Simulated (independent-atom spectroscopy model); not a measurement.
Calculated for a thin film: kinematic factor at the mean atomic weight, Rutherford cross section in the laboratory frame with L'Ecuyer screening, area = atoms × cross section. Energy loss, isotope splitting and nuclear resonances are left out, resolution is ideal, and atoms about as light as the ion give no peak. Conditions: 2 MeV ⁴He ions, scattering angle 160°.

Question: Every element of the compound shows at least one peak. Which elements are present, and in what ratio?

```
energy (keV)  relative intensity
        1229                28.8
        1507                10.2
        1679               100.0
```

In this model the signal per atom, relative to the largest, is 0.165 for the peak at 1229, 0.410 for the peak at 1507, 1.00 for the peak at 1679.

Answer: Y₄MnS₇. Assignments: 1229 S, 1507 Mn, 1679 Y. Intensity over signal per atom gives S 28.8/0.165 ≈ 180, Mn 10.2/0.410 ≈ 25, Y 100.0/1.00 ≈ 100, in the ratio 7 : 1 : 4.
